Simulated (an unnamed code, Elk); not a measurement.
**Core-level binding energy of Cd in CdF2**

```yaml
crystal:
  lattice:
    - [0.00000, 2.69400, 2.69400]
    - [2.69400, 0.00000, 2.69400]
    - [2.69400, 2.69400, 0.00000]
  atoms:
    - { symbol: Cd, position: [0.00000, 0.00000, 0.00000] }
    - { symbol: F, position: [0.25000, 0.25000, 0.25000] }
    - { symbol: F, position: [0.75000, 0.75000, 0.75000] }
```

The cell is entry 9009006 of the Crystallography Open Database, unrelaxed.

Computed with Elk 11.2.3 (with local patches); functional PBE, scalar-relativistic. Settings: a Γ-centred 7×7×7 k mesh, Fermi–Dirac smearing of 0.027 eV, R·Kmax = 7, lmax = 8, sphere radii Cd 2.36, F 1.82 bohr, no spin polarisation. Methods: all-electron APW+lo with Dirac cores.

Elk's basis wasn't converged run by run; on seven test crystals its gaps without spin–orbit coupling lay within 0.04 eV of a second all-electron code.

Part or all of an electron is taken from a core state of atom 1 (Cd) and put into the lowest empty bands, so the cell stays neutral. The hole repeats at 3.8 Å and is shared by both spins, which makes its energy higher than that of a spin-polarised hole, most of all for deep s shells.

PAW puts the pressure of this cell at 5.46 GPa.

```tsv
hole	ground-state level below the valence top (eV)	ΔE per electron (eV)	level below the new Fermi level (eV)	valence charge drawn into the sphere (e)
0.50 in 3d5/2	382.82	395.04	403.21	?
1.00 in 3d5/2	382.82	402.85	418.38	0.699
1.00 in 3d3/2	389.81	410.04	425.79	0.699
```

**Question.** Give the missing entry: row "0.50 in 3d5/2", column "valence charge drawn into the sphere (e)".

**Answer.** 0.338.

**Question.** What spin–orbit splitting do the two whole holes give?

**Answer.** 7.19 eV, against 6.98 eV between the ground-state levels.

**Question.** What does the unnamed code give on PAW files with a hole dataset, in the same cell and mesh (cutoff 420 eV, files made under PBE, valence with spin)?

**Answer.** 3p 611.78 eV, 2p 3589.38 eV, 3d 404.96 eV. For p, d and f shells these are weighted means of the spin–orbit lines, which lie above the line of higher j. The two programs treat the hole's spin and the core's relativity in different ways, so their absolute values needn't agree.

**Question.** Replace the atom by In (the equivalent core). How alike is the screening?

**Answer.** The sphere gains 0.734 e over the ground state, against 0.699 e of valence charge with the whole hole.

Wall time of the runs with 3 atoms in the input: unnamed code (2 runs), 4.4 to 6.5 s each. They ran on one thread of AMD EPYC 7R13 (Zen 3). The hosts were shared, so the times are rough. The unnamed code was a development build.
